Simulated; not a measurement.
**CdSe: which input changes reach the field gradients?**

Cell: a Materials Project structure (computed, not necessarily an observed phase).

```xyz
4
Lattice="4.3461 0.0000 0.0000 -2.1730 3.7638 0.0000 0.0000 0.0000 7.0898" Properties=species:S:1:pos:R:3 pbc="T T T"
Cd    2.1730    1.2546    3.5446
Cd    0.0000    2.5092    7.0895
Se    2.1730    1.2546    6.2100
Se    0.0000    2.5092    2.6651
```

Sites (sets of like atoms) are named by element and the number of their first atom in this list.

Reference run. Computed with an electronic-structure code: DFT, PBE, plane waves and PAW, scalar-relativistic, 420 eV cutoff, Γ-centred 7×7×4 k-points, Fermi–Dirac smearing 0.02 eV.

It gives V_zz (10²¹ V/m²) Cd 0.24 (η 0.00), Se 0.13 (η 0.00). Each of these runs changes the input as listed (caps on SCF iterations aside):

A. basis.ecutwfc: not typed → 33.1 Ry
B. hamiltonian.hubbard: not typed → {sites: [{species: Se, l: p, u_eff: 40.0}]}

Problem. Which of these changes matter for the gradients?

Solution. 

| run | Cd V_zz (η) | Se V_zz (η) | largest change of a gradient tensor, all atoms | note |
| --- | --- | --- | --- | --- |
| A | 0.24 (0.00) | 0.14 (0.00) | 0.01 | converged |
| B | 0.13 (0.00) | 0.15 (0.00) | 0.10 | converged |

Run B moves them most, on Cd (V_zz from 0.24 to 0.13). Run B holds an enormous U, so its numbers aren't properties of the crystal.

On the reference run: Without spin–orbit coupling (the program notes it for Cd) the gradients can shift by some per cent, and by up to a factor of two, as the program warns. With a gap of 0.6 eV on this mesh, small gradients can still move by 0.1 × 10²¹ V/m² or more as the k-mesh gets denser.

Timing: 3 timed runs behind this (inputs of 4 atoms) needed 9.4 to 13 s of wall time each, on one thread of Intel Xeon 6975P-C (Granite Rapids). Launch command: `dft run input.yaml --threads 1 --pin off --max-ram 2560MiB --backend cpu --events-out ev --progress --plain --runs-dir out`. The hosts were shared, so the times are rough. The program was a development build.
